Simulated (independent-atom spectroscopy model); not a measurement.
X-ray reflectivity of CuO / W / Si

Model calculation of the specular X-ray reflectivity by Parratt recursion with Névot-Croce roughness and Henke factors; no beam divergence or background; θ is the grazing angle of incidence, not 2θ. Photon energy 8047.8 eV; layers from the top.

```
layer  density (g/cm³)  thickness (nm)  roughness of its top (nm)
  CuO             6.05            16.3                       0.83
    W            17.59            4.76                       0.53
   Si             2.33       substrate                       0.24
```

| θ (°) | log₁₀ R |
| --- | --- |
| 0.1 | -0.01 |
| 0.15 | -0.01 |
| 0.2 | -0.01 |
| 0.25 | -0.02 |
| 0.3 | -0.03 |
| 0.35 | -0.09 |
| 0.4 | -0.58 |
| 0.45 | -0.31 |
| 0.5 | -0.44 |
| 0.55 | -0.79 |
| 0.6 | -0.80 |
| 0.65 | -0.83 |
| 0.7 | -1.13 |
| 0.75 | -1.53 |
| 0.8 | -1.58 |
| 0.85 | -1.69 |
| 0.9 | -2.14 |
| 0.95 | -2.96 |
| 1 | -2.91 |
| 1.05 | -3.08 |
| 1.1 | -4.06 |
| 1.15 | -3.08 |
| 1.2 | -2.77 |
| 1.25 | -2.83 |
| 1.3 | -2.93 |
| 1.35 | -2.81 |
| 1.4 | -2.74 |
| 1.45 | -2.83 |
| 1.5 | -3.00 |
| 1.55 | -3.09 |
| 1.6 | -3.13 |
| 1.65 | -3.25 |
| 1.7 | -3.50 |
| 1.75 | -3.72 |
| 1.8 | -3.82 |
| 1.85 | -3.97 |
| 1.9 | -4.19 |
| 1.95 | -4.23 |
| 2 | -4.12 |
| 2.05 | -4.07 |

The reflectivity stays below one half from 0.4° on. Away from its ends the grid shows 5 minima deeper than 0.02 in log₁₀ R, and log₁₀ R is -4.1 at 2.05°.
